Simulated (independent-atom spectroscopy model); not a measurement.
**X-ray reflectivity of NiO / Bi₂Se₃ / SiC**

Model calculation of the specular X-ray reflectivity by Parratt recursion with Névot-Croce roughness and Henke factors; no beam divergence or background; θ is the grazing angle of incidence, not 2θ. Photon energy 8047.8 eV; layers from the top.

```
 layer  density (g/cm³)  thickness (nm)  roughness of its top (nm)
   NiO             5.68            15.9                       0.72
Bi₂Se₃             6.18            2.79                       0.13
   SiC             3.21       substrate                       0.35
```

(θ (°), log₁₀ R): (0.100, 0.00), (0.150, -0.01), (0.200, -0.01), (0.250, -0.02), (0.300, -0.08), (0.350, -0.40), (0.400, -1.75), (0.450, -1.38), (0.500, -1.50), (0.550, -2.17), (0.600, -2.65), (0.650, -2.24), (0.700, -2.32), (0.750, -2.82), (0.800, -3.44), (0.850, -3.03), (0.900, -2.95), (0.950, -3.26), (1.000, -3.92), (1.050, -3.79), (1.100, -3.55), (1.150, -3.71), (1.200, -4.28), (1.250, -4.54), (1.300, -4.10), (1.350, -4.09), (1.400, -4.51), (1.450, -5.71), (1.500, -4.74), (1.550, -4.45), (1.600, -4.60), (1.650, -5.30), (1.700, -5.93), (1.750, -4.96), (1.800, -4.82), (1.850, -5.06), (1.900, -5.76), (1.950, -5.75), (2.000, -5.29), (2.050, -5.25), (2.100, -5.53), (2.150, -6.06), (2.200, -5.98), (2.250, -5.73), (2.300, -5.78), (2.350, -6.10), (2.400, -6.57), (2.450, -6.47), (2.500, -6.34), (2.550, -6.50), (2.600, -6.96), (2.650, -7.32), (2.700, -7.06), (2.750, -7.05), (2.800, -7.31), (2.850, -7.47), (2.900, -7.21), (2.950, -7.06), (3.000, -7.07), (3.050, -7.10)

The reflectivity stays below one half from 0.35° on. Away from its ends the grid shows 12 minima deeper than 0.02 in log₁₀ R, and log₁₀ R is -7.1 at 3.05°.
